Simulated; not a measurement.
**BiF3-type ThF3**

Method: LDA, scalar-relativistic; no spin polarisation; PAW, 420 eV, Γ-centred 10×10×10 mesh, 0.05 eV Gaussian smearing. The datasets are the program's generated set soft_2.

```
Th F
1.0
     0.00000    2.86529    2.86529
     2.86529    0.00000    2.86529
     2.86529    2.86529    0.00000
Th F
1 3
Cartesian
  0.0000 0.0000 0.0000
  2.8653 2.8653 2.8653
  1.4326 1.4326 1.4326
  4.2979 4.2979 4.2979
```

This is a trial structure made by placing the elements on a prototype's sites, so it needn't be the stable form.

The run above is the reference. The same cell was run again with other input settings; several of them aren't fit for production, so the rows show the settings' effect and aren't properties of the material.

| keys changed | outcome | ΔE (meV/atom) | P (GPa) | gap on the mesh (eV) | cell moment (μB) | largest force component (eV/Å) | SCF iterations | rough core-seconds | new warnings |
| --- | --- | --- | --- | --- | --- | --- | --- | --- | --- |
| none (reference) | converged | 0.0 | 0.0 | metal | – | 0.000 | – | – | – |
| hamiltonian.hubbard: {"sites": [{"species": "Th", "l": "f", "u_eff": 3.0}], "double_counting": "fll"}; scf.mixing.preconditioner: "kerker" | converged | – | 3.4 | metal | – | 0.000 | 10 | 11 | filled band counts differ across k points |
| scf.n_extra_bands: 32; hamiltonian.hubbard: {"sites": [{"species": "Th", "l": "f", "u_eff": 1.0}], "double_counting": "amf"} | converged | – | 0.1 | metal | – | 0.000 | 10 | 12 | filled band counts differ across k points |
| scf.n_extra_bands: 2 | converged | 0.0 | 0.0 | metal | – | 0.000 | 8 | 5 | – |
| scf.n_extra_bands: 1; scf.convergence.dr2_threshold: 1e-11 | converged | 0.0 | 0.0 | metal | – | 0.000 | 11 | 7 | – |

These changes also left energy (to 0.1 meV/atom), pressure, gap, moment and forces as in the reference: scf.n_extra_bands: 8; scf.convergence.dr2_threshold: 1e-09 | scf.eigensolver.kind: "davidson"; basis.xc_grid: 4.

ΔE is the energy with the smearing extrapolated to zero. It is left out where the change alters the Hamiltonian or the spin treatment. The varied runs start from atomic densities (corrected by the program's trained start where that serves), with the default search for lower states unless a row changes it.

Task: What happens with these changes: basis.ecutwfc: 420 → "700 eV"; hamiltonian.dispersion: "d4"?

Result: outcome converged, P (GPa) -2.9, gap on the mesh (eV) metal, largest force component (eV/Å) 0.000, SCF iterations 8, rough core-seconds 16, new warnings dispersion damping borrowed.

Task: What happens with these changes: crystal.symmetry: {"detect": false}; scf.convergence.dr2_threshold: 1e-11; scf.occupations.width: 0.05 → 0.15?

Result: outcome converged, ΔE (meV/atom) 0.5, P (GPa) 0.3, gap on the mesh (eV) metal, largest force component (eV/Å) 0.000, SCF iterations 12, rough core-seconds 140.

The pair part of a dispersion correction pulls inward (a three-body part mostly pushes out), and in metals and ionic crystals with large ions it often overbinds.

Of the reference: For elements this heavy, spin–orbit coupling would shift levels and gaps; it isn't included here. The cell is a metal with an odd number of electrons, and spin polarisation wasn't tried.
